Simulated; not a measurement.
Consider the following.

GaAs:
```cif
data_As4Ga4
_chemical_formula_sum 'Ga4 As4'
_space_group_name_H-M_alt 'P 1'
_space_group_IT_number 1
_cell_length_a 3.99998
_cell_length_b 3.99998
_cell_length_c 13.12718
_cell_angle_alpha 90.000
_cell_angle_beta 90.000
_cell_angle_gamma 120.000
loop_
_space_group_symop_operation_xyz
  'x, y, z'
loop_
_atom_site_label
_atom_site_type_symbol
_atom_site_fract_x
_atom_site_fract_y
_atom_site_fract_z
_atom_site_occupancy
Ga1 Ga 0.66667 0.33333 0.99988 1
As1 As 0.66667 0.33333 0.18773 1
Ga2 Ga 0.00000 0.00000 0.25039 1
As2 As 0.00000 0.00000 0.43699 1
Ga3 Ga 0.33333 0.66667 0.49988 1
As3 As 0.33333 0.66667 0.68773 1
Ga4 Ga 0.00000 0.00000 0.75039 1
As4 As 0.00000 0.00000 0.93699 1
```

This is the r²SCAN-relaxed structure.

Question: All from the unnamed program at the r²SCAN level (PAW), unless another level is named. Give the Bader charges.

Answer: Ga +0.76 to +0.77, As -0.77 e.

Space group P6_3mc. The start of the workflow was typed in or built on a structure type; the Crystallography Open Database copy checked does not list it. It is not the phase usual at ambient conditions (space group No. 216). The cell was relaxed with r²SCAN under the symmetry of its start; its stability against distortions is not shown here.

Potentials: the later of the program's two PAW sets.
